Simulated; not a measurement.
Task: Each is relaxed and computed with PBEsol in a plane-wave PAW code. Which alone has a direct gap?
(A) HfSiO4, I4_1/amd (Hf on 4a, Si on 4b, O on 16h)
(B) SiC, 4H polytype
(C) SiO2, P4_32_12 (Si on 4a, O on 8b)
(D) Nb2O5, C2/c (Nb on 8f, O on 8f, O on 4e, O on 8f)

Result: C, SiO2, P4_32_12 (Si on 4a, O on 8b). SiO2: gap 5.57 eV (direct); HfSiO4: gap 5.37 eV (indirect); Nb2O5: gap 2.60 eV (indirect); SiC: gap 2.12 eV (indirect). Not the usual ambient phase: SiO2, P4_32_12 (Si on 4a, O on 8b). Standing as an ambient phase not checked: Nb2O5, C2/c (Nb on 8f, O on 8f, O on 4e, O on 8f). All cells were relaxed under the symmetry of their starts (and spin orders); stability against distortions was not tested throughout. Named crystals with no word on spin ran without spin polarisation. Spin–orbit coupling is left out wherever it is not named.

Potentials: the earlier of the program's two PAW sets. The files were generated under PBE; for other functionals the program regenerates the frozen cores, and for LDA and PBEsol the local potential too.
